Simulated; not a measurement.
The relaxed structure here is a generated cell of Ni: the first start was made by placing the elements on the sites of a structure type, and the end was not matched to a known phase here, so it may be hypothetical. Known forms of Ni include space group No. 225.

The end point of a relaxation of Ni. Level of theory: r2SCAN (plane waves to 500 eV, PAW, scalar-relativistic).

```cif
data_Ni4
_chemical_formula_sum 'Ni4'
_space_group_name_H-M_alt 'P 1'
_space_group_IT_number 1
_cell_length_a 3.84654
_cell_length_b 3.84654
_cell_length_c 4.26248
_cell_angle_alpha 90.000
_cell_angle_beta 90.000
_cell_angle_gamma 120.000
loop_
_space_group_symop_operation_xyz
  'x, y, z'
loop_
_atom_site_label
_atom_site_type_symbol
_atom_site_fract_x
_atom_site_fract_y
_atom_site_fract_z
_atom_site_occupancy
Ni1 Ni 0.00000 0.00000 0.25000 1
Ni2 Ni 0.00000 0.00000 0.75000 1
Ni3 Ni 0.33333 0.66667 0.25000 1
Ni4 Ni 0.66667 0.33333 0.75000 1
```

### Question
Determine the symmetry and give the standard cell with its independent sites.

### Answer
Space group P6₃/mmc (No. 194); a = 3.847 Å, b = 3.847 Å, c = 4.262 Å, α = 90.00°, β = 90.00°, γ = 120.00°

```tsv
atom	site	symmetry	x	y	z
Ni	2b	-6m2	0.0000	0.0000	0.2500
Ni	2c	-6m2	0.3333	0.6667	0.2500
```

### Question
Give the shortest distances between elements (the closest pairs, up to four, under 3.6 Å).

### Answer
Ni–Ni 2.13 Å.

```json
{
  "volume_per_atom": "13.65 Å³",
  "density": "7.14 g/cm³",
  "band_gap": "zero (metallic)",
  "Density of states at the Fermi level": "about 2.1 states/eV/atom (0.05 eV Fermi–Dirac broadening, 14×14×11 k-mesh)",
  "magnetic_moment": "net 0.82 μB/atom, ferromagnetic"
}
```

Spin state reached: ferromagnetic (net 0.82 μB/atom), from parallel starting moments; other spin orders were not run from this start. r2SCAN tends to overstate moments in metals. The program's look for a lower electronic state was skipped, cut short or left open in this run.

The run could not lose the symmetry of its start: the end is stationary, and may be a saddle point rather than a minimum.

All atoms sit on sites fixed by symmetry, so only the cell could relax.
